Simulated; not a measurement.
BaNb, DFT, r2SCAN, all-electron LAPW, scalar-relativistic, run on 1 thread of Intel(R) Xeon(R) Processor @ 2.50GHz (Skylake/Cascade Lake) on a shared host.

The structure comes from a relaxation in the same program, started in the L10 type. Whether it is a known phase or the ground state wasn't checked. The listed cell was then made from it by scaling, straining or moving an atom.

Command: `dft run input.yaml --threads 1 --pin off --max-ram 2048MiB --backend cpu --events-out ev --progress --plain --runs-dir out`

```yaml
crystal:
  lattice:
    - [3.0234120807, 0.0, 0.0]
    - [0.0, 3.0234120807, 0.0]
    - [0.0, 0.0, 5.9714374239]
  atoms:
    - { symbol: Ba, position: [0.0, 0.0, 0.0] }
    - { symbol: Nb, position: [0.5, 0.5, 0.5] }
kpoints:
  mp_grid: { grid: [9, 9, 7] }
scf:
  occupations: { method: fermi_dirac, width: 0.05 }
hamiltonian:
  xc: r2scan
  pseudopotentials: { kind: all_electron, lapw: { basis_error: 0.0005 } }
output:
  forces: true
  stress: true
  eigenvalues: true
```

Q: How large is the problem that the program sets up?

A: 60 irreducible k-points, 371 plane waves at Γ, 31 bands.

Q: Estimate the wall time and the peak memory.

A: 56 s of wall time for 12 SCF iterations, with a peak of 0.52 GiB. Times on shared machines scatter by tens of per cent.

Q: And the same cell and mesh by PAW with the default files, asked for forces, stress, eigenvalues, efg, on the same hardware?

A: 18 s, peak memory 0.53 GiB.

Q: And the same cell and mesh by all-electron PAW (datasets made for this crystal), asked for forces, stress, eigenvalues, efg, on the same hardware?

A: 46 s, peak memory 0.69 GiB.
